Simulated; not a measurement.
Each is relaxed and computed with DFT-r²SCAN with PAW potentials. Which is the only one with a gap?
(A) As2O3, P2_1/c (Pearson symbol mP20)
(B) CsAs2Ru2, I4/mmm (Cs on 2a, As on 4e, Ru on 4d)
(C) NbAs2, C2/m (Nb on 4i, As on 4i, As on 4i)
(D) GaAs, P6_422 (Ga on 3c, As on 3d)

A, As2O3, P2_1/c (Pearson symbol mP20). As2O3: gap 4.35 eV (indirect); CsAs2Ru2: metal; GaAs: metal; NbAs2: metal. Typed or built starts, not in the databases checked: GaAs, P6_422 (Ga on 3c, As on 3d). Not the usual ambient phase: GaAs, P6_422 (Ga on 3c, As on 3d). Standing as an ambient phase not checked: As2O3, P2_1/c (Pearson symbol mP20); CsAs2Ru2, I4/mmm (Cs on 2a, As on 4e, Ru on 4d); NbAs2, C2/m (Nb on 4i, As on 4i, As on 4i). Weakly bound layers, chains or molecules computed without a dispersion correction, so cells and soft constants are ill determined: As2O3, P2_1/c (Pearson symbol mP20). All cells were relaxed under the symmetry of their starts (and spin orders); stability against distortions was not tested throughout. Rows with no word on spin ran without spin polarisation. Spin–orbit coupling is left out wherever it is not named.

Potentials: the later of the program's two PAW sets.
